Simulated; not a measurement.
Values for one crystal, relaxed and computed with PBEsol (plane waves, PAW); other levels are named.

| Item | Result |
|---|---|
| Volume per atom | 10.75 Å³ |
| Band gap | 0.76 eV (direct) |
| Electronic dielectric constant ε∞ (DFPT) | 13.2 |
| Electron effective mass, band 2 of 2 at the edge | 0.30 along [100], 0.32 along [110], 0.35 along [111] (mₑ) |
| Hill bulk and shear moduli | 245 and 142 GPa |
| HSE06 gap on the PBEsol cell | 1.68 eV |
| Young's modulus | 356 GPa |

### Question
Pick the material that matches.
A) Li2Se, anti-fluorite
B) RbCl, rock salt
C) Zr3N4, I-43d (Zr on 12a, N on 16c)
D) BaS, rock salt

### Answer
C, Zr3N4, I-43d (Zr on 12a, N on 16c)

The PBEsol relaxation kept the symmetry of its start. No spin polarisation was allowed. Spin–orbit coupling is left out wherever it is not named.

Potentials: the later of the program's two PAW sets.
